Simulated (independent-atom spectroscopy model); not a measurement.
# X-ray reflectivity of B₄C / Si

Model calculation of the specular X-ray reflectivity by Parratt recursion with Névot-Croce roughness and Henke factors; no beam divergence or background; θ is the grazing angle of incidence, not 2θ. Photon energy 8047.8 eV; layers from the top.

| layer | density (g/cm³) | thickness (nm) | roughness of its top (nm) |
| --- | --- | --- | --- |
| B₄C | 2.5 | 2.91 | 0.4 |
| Si | 2.33 | substrate | 0.15 |

(θ (°), log₁₀ R): (0.100, 0.00), (0.150, -0.01), (0.200, -0.03), (0.250, -0.83), (0.300, -1.39), (0.350, -1.77), (0.400, -2.06), (0.450, -2.31), (0.500, -2.53), (0.550, -2.72), (0.600, -2.90), (0.650, -3.06), (0.700, -3.21), (0.750, -3.35), (0.800, -3.48), (0.850, -3.61), (0.900, -3.73), (0.950, -3.84), (1.000, -3.95), (1.050, -4.05), (1.100, -4.15), (1.150, -4.25), (1.200, -4.34), (1.250, -4.42), (1.300, -4.51), (1.350, -4.59), (1.400, -4.67), (1.450, -4.75), (1.500, -4.82), (1.550, -4.89), (1.600, -4.97), (1.650, -5.04), (1.700, -5.11), (1.750, -5.18), (1.800, -5.25), (1.850, -5.32), (1.900, -5.40), (1.950, -5.47), (2.000, -5.54), (2.050, -5.62), (2.100, -5.69), (2.150, -5.77), (2.200, -5.85), (2.250, -5.92), (2.300, -6.00), (2.350, -6.08), (2.400, -6.16), (2.450, -6.24), (2.500, -6.32), (2.550, -6.39)

The reflectivity stays below one half from 0.25° on. Away from its ends the grid shows no minima deeper than 0.02 in log₁₀ R, and log₁₀ R is -6.4 at 2.55°.
